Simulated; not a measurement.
## Computed properties of BaZrS₃

BaZrS₃:
```yaml
crystal:
  lattice:
    - [7.12908, 0.00000, 0.00000]
    - [0.00000, 10.02557, 0.00000]
    - [0.00000, 0.00000, 7.03879]
  atoms:
    - { symbol: Ba, position: [0.04648, 0.25000, 0.00982] }
    - { symbol: Ba, position: [0.95352, 0.75000, 0.99018] }
    - { symbol: Ba, position: [0.45352, 0.75000, 0.50982] }
    - { symbol: Ba, position: [0.54648, 0.25000, 0.49018] }
    - { symbol: Zr, position: [0.00000, 0.00000, 0.50000] }
    - { symbol: Zr, position: [0.50000, 0.00000, 0.00000] }
    - { symbol: Zr, position: [0.50000, 0.50000, 0.00000] }
    - { symbol: Zr, position: [0.00000, 0.50000, 0.50000] }
    - { symbol: S, position: [0.99417, 0.25000, 0.56279] }
    - { symbol: S, position: [0.00583, 0.75000, 0.43721] }
    - { symbol: S, position: [0.50583, 0.75000, 0.06279] }
    - { symbol: S, position: [0.49417, 0.25000, 0.93721] }
    - { symbol: S, position: [0.21142, 0.96716, 0.78853] }
    - { symbol: S, position: [0.78858, 0.03284, 0.21147] }
    - { symbol: S, position: [0.28858, 0.03284, 0.28853] }
    - { symbol: S, position: [0.71142, 0.96716, 0.71147] }
    - { symbol: S, position: [0.71142, 0.53284, 0.71147] }
    - { symbol: S, position: [0.28858, 0.46716, 0.28853] }
    - { symbol: S, position: [0.78858, 0.46716, 0.21147] }
    - { symbol: S, position: [0.21142, 0.53284, 0.78853] }
```

Space group Pnma (No. 62); conventional cell a = 7.1291 Å, b = 10.0256 Å, c = 7.0388 Å, α = β = γ = 90.00°.

Method: plane-wave PAW r²SCAN. Structure relaxed to zero pressure with the same functional. Other levels are named where they apply.

**Cell and energy**

| Quantity | Result |
|---|---|
| Volume per atom | 25.15 Å³ |
| Density | 4.29 g/cm³ |
| Formation energy from the elements (no fitted shifts) | -2.14 eV/atom |

**Electronic structure**

| Quantity | Result |
|---|---|
| Band gap | 1.36 eV (direct) |
| Valence-band maximum | at Γ |
| Conduction-band minimum | at Γ |
| Electron effective mass | 0.23, 0.37, 0.44 mₑ (principal values) |
| Electron effective mass with spin–orbit coupling | 0.23, 0.37, 0.44 mₑ (principal values) |
| Hole effective mass | 0.21, 0.63, 0.80 mₑ (principal values) |
| Hole effective mass with spin–orbit coupling | 0.27, 0.49, 0.59 mₑ (principal values) |
| HSE06 gap on the r²SCAN cell | 1.82 eV |
| Gap with spin–orbit coupling | 1.31 eV |

**Mechanics**

| Item | Value |
|---|---|
| Bulk modulus (Birch–Murnaghan fit) | 75.7 GPa |
| Pressure derivative B′ | 4.0 |
| Elastic constants (relaxed ions, GPa) | C11 = 116, C22 = 140, C33 = 109, C12 = 43.5, C13 = 62.6, C23 = 54.7, C44 = 35.9, C55 = 44.4, C66 = 38.5 |
| Mechanical stability | stable (all eigenvalues of C positive) |
| Hill bulk and shear moduli | 76.1 and 36.4 GPa |
| Young's modulus | 94.2 GPa |
| Poisson's ratio | 0.29 |
| Debye temperature from the elastic constants | 330 K |

**Phonons**

| Property | Value |
|---|---|
| Highest zone-centre frequency (without LO–TO term) | 422 cm^-1 |
| Zone-centre stability | no imaginary mode at Γ |

**Charges**

| Property | Value |
|---|---|
| Bader charges | Ba +1.54, Zr +2.22, S -1.25 e |

Symmetry was held in the r²SCAN relaxation. No spin polarisation was allowed. The references are the lowest solids computed at this level, not always the standard phases. Scalar-relativistic: spin–orbit coupling is off unless named, which matters more the heavier the elements.

Potentials: the later of the program's two PAW sets.
